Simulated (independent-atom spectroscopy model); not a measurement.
**Co: neutron scattering length density**

Material: Co, density 8.9 g/cm³ (nominal value). Calculated from tabulated bound coherent scattering lengths (real part) and cross sections, with absorption scaled as 1/v; nuclear scattering only.

Wavelength 1.54 Å.

| Property | Result |
| --- | --- |
| Scattering length density | 2.26 × 10⁻⁶ Å⁻² |
| Critical q | 0.0107 Å⁻¹ |
| Absorption coefficient | 2.90 cm⁻¹ |
| Incoherent coefficient | 0.437 cm⁻¹ |
| N × coherent cross section (no crystal structure) | 0.0709 cm⁻¹ |
| 1/e length, absorption and incoherent | 3.00 mm |
| X-ray scattering length density at Cu Kα (rₑNΣf₁, Henke) | 63.1 × 10⁻⁶ Å⁻² |
